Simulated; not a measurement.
A starting guess for GeW:

```xyz
4
Lattice="-1.7313 1.7313 5.8612 1.7313 -1.7313 5.8612 1.7313 1.7313 -5.8612" Properties=species:S:1:pos:R:3 pbc="T T T"
W      0.0000     0.0000     5.8612
W      1.7313     0.0000     2.9306
Ge     0.0000     0.0000    10.7377
Ge     0.0000     1.7313     1.9459
```

Problem. What pressure and largest force component does PBE (plane waves, PAW) find here?

Solution. -11.3 GPa and 0.35 eV/Å.

Problem. Cell and atoms are relaxed under the start's symmetry. What changes?

Solution. The volume shrinks by 7.2 % and the energy changes by -64 meV/atom; space group I4_1md. Structure at the end of this first relaxation, on a 10×10×10 k-mesh:
```xyz
4
Lattice="-1.7225 1.7225 5.4962 1.7225 -1.7225 5.4962 1.7225 1.7225 -5.4962" Properties=species:S:1:pos:R:3 pbc="T T T"
W      0.0000     0.0000     5.4493
W      1.7225     0.0000     2.7012
Ge     0.0000     0.0000    10.1159
Ge     0.0000     1.7225     1.8716
```

The cell is a constructed one: a structure type filled with these elements; neither database checked (COD, Materials Project) lists it. Its standing as an ambient phase is unchecked. Symmetry was held in the PBE relaxation; whether a distortion lowers the energy is not shown. No spin polarisation was allowed. Spin–orbit coupling is left out wherever it is not named.

Potentials: the later of the program's two PAW sets.
